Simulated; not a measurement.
MnGe$_{2}$:
```cif
data_Ge4Mn2
_chemical_formula_sum 'Mn2 Ge4'
_space_group_name_H-M_alt 'P 1'
_space_group_IT_number 1
_cell_length_a 4.91914
_cell_length_b 4.91914
_cell_length_c 4.91914
_cell_angle_alpha 104.959
_cell_angle_beta 104.959
_cell_angle_gamma 118.931
loop_
_space_group_symop_operation_xyz
  'x, y, z'
loop_
_atom_site_label
_atom_site_type_symbol
_atom_site_fract_x
_atom_site_fract_y
_atom_site_fract_z
_atom_site_occupancy
Mn1 Mn 0.75000 0.75000 0.00000 1
Mn2 Mn 0.25000 0.25000 0.00000 1
Ge1 Ge 0.65873 0.15873 0.81746 1
Ge2 Ge 0.34127 0.84127 0.18254 1
Ge3 Ge 0.15873 0.34127 0.50000 1
Ge4 Ge 0.84127 0.65873 0.50000 1
```
The run started spin-polarised and ended ferromagnetic.

Relaxed with r²SCAN.

Q: Tabulate the valence density and the electron localisation function along the shortest Mn–Mn contact (2.50 Å), r²SCAN (plane waves, PAW).

A: 

```tsv
distance from Mn (Å)	density (e/Å³)	ELF
0.25	20.07	0.85
0.37	13.02	0.77
0.50	7.19	0.65
0.62	3.46	0.50
0.75	1.57	0.35
0.87	0.78	0.25
1.00	0.49	0.23
1.12	0.40	0.29
1.25	0.37	0.34
1.37	0.40	0.29
1.50	0.49	0.23
1.62	0.78	0.25
1.75	1.57	0.35
1.87	3.46	0.50
2.00	7.19	0.65
2.12	13.02	0.77
2.25	20.07	0.85
```

The density is the valence pseudo-density with augmentation charge, so density and ELF within about 1 Å of a nucleus are not all-electron values.

Space group I4/mcm. The workflow started from a Materials Project entry (that database holds measured and hypothetical structures alike); the Crystallography Open Database copy checked does not list it. Its standing as an ambient phase is unchecked. Symmetry was held in the r²SCAN relaxation; whether a distortion lowers the energy is not shown. Magnetic state: ferromagnetic, chosen from 3 collinear starts compared on coarse meshes (ties went to the first, and starts can fall back to one state), not a proven ground state. Other orbital occupations within this spin state were not tried. For itinerant 3d metals, meta-GGAs of the SCAN family and hybrids are commonly reported to give too large moments.

Potentials: the later of the program's two PAW sets.
